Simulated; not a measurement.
Here is the system:

BaF$_{2}$:
```cif
data_Ba2F4
_chemical_formula_sum 'Ba2 F4'
_space_group_name_H-M_alt 'P 1'
_space_group_IT_number 1
_cell_length_a 4.40258
_cell_length_b 4.40258
_cell_length_c 6.00812
_cell_angle_alpha 90.000
_cell_angle_beta 90.000
_cell_angle_gamma 120.000
loop_
_space_group_symop_operation_xyz
  'x, y, z'
loop_
_atom_site_label
_atom_site_type_symbol
_atom_site_fract_x
_atom_site_fract_y
_atom_site_fract_z
_atom_site_occupancy
Ba1 Ba 0.33333 0.66667 0.25000 1
Ba2 Ba 0.66667 0.33333 0.75000 1
F1 F 0.00000 0.00000 0.50000 1
F2 F 0.00000 0.00000 0.00000 1
F3 F 0.66667 0.33333 0.25000 1
F4 F 0.33333 0.66667 0.75000 1
```

This is the r²SCAN-relaxed structure.

Problem. All from DFT-r²SCAN with PAW potentials, unless another level is named. Estimate the hole effective mass with spin–orbit coupling.

Solution. 0.99, 7.4, 7.4 mₑ (principal values).

Problem. Give the band gap.

Solution. 6.65 eV (indirect).

Problem. Predict the HSE06 gap on the r²SCAN cell.

Solution. 7.99 eV.

Space group P6_3/mmc. The first step of the workflow began from a Materials Project structure, measured or hypothetical; the Crystallography Open Database copy checked does not list it. It is not the phase usual at ambient conditions (space group No. 225). Symmetry was held in the r²SCAN relaxation; its stability against distortions is not shown here. Spin–orbit coupling is left out wherever it is not named.

Potentials: the later of the program's two PAW sets.
